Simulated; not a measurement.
A generated cell, not matched to a known phase here, of Be2CuS3: P3m1 (No. 156), hP6; a = 3.452 Å, b = 3.452 Å, c = 8.726 Å, α = 90.00°, β = 90.00°, γ = 120.00°; S 1b (0.333, 0.667, 0.750); S 1c (0.667, 0.333, 0.434); S 1a (0.000, 0.000, 0.069); Be 1b (0.333, 0.667, 0.994); Be 1c (0.667, 0.333, 0.674); Cu 1a (0.000, 0.000, 0.329). Method: PBEsol (plane waves to 420 eV, PAW, scalar-relativistic). Element references, the lowest calculated here: Be (P6₃/mmc), S (Fddd), Cu (Fm-3m).

Total energies (eV/atom, σ → 0; comparable only within this code, potentials and settings):

```json
[
 {"phase": "Be2CuS3 (P3m1)", "E (eV/atom)": "-1571.466"},
 {"phase": "Be (P6₃/mmc)", "E (eV/atom)": "-90.351"},
 {"phase": "S (Fddd)", "E (eV/atom)": "-884.892"},
 {"phase": "Cu (Fm-3m)", "E (eV/atom)": "-6588.774"}
]
```

Task: What is the formation energy of this P3m1 form of Be2CuS3 from the elements?

Result: E_f = -1571.466 − [2 × (-90.351) + 1 × (-6588.774) + 3 × (-884.892)] / 6 = -0.77 eV/atom (-4.6 eV per formula unit).

A lower structure of this composition may exist.

Static energies, no anion corrections, no zero-point energy. Values are rounded to 0.01 eV/atom. Not shown to be the ambient phase of their composition (a lower form may be missing, and a cell relaxed within its start's symmetry can be a saddle point): Be2CuS3 (P3m1). The compounds carry no spin polarisation. The relaxed primitive cell holds an odd number of electrons. A magnetic state may lie lower.
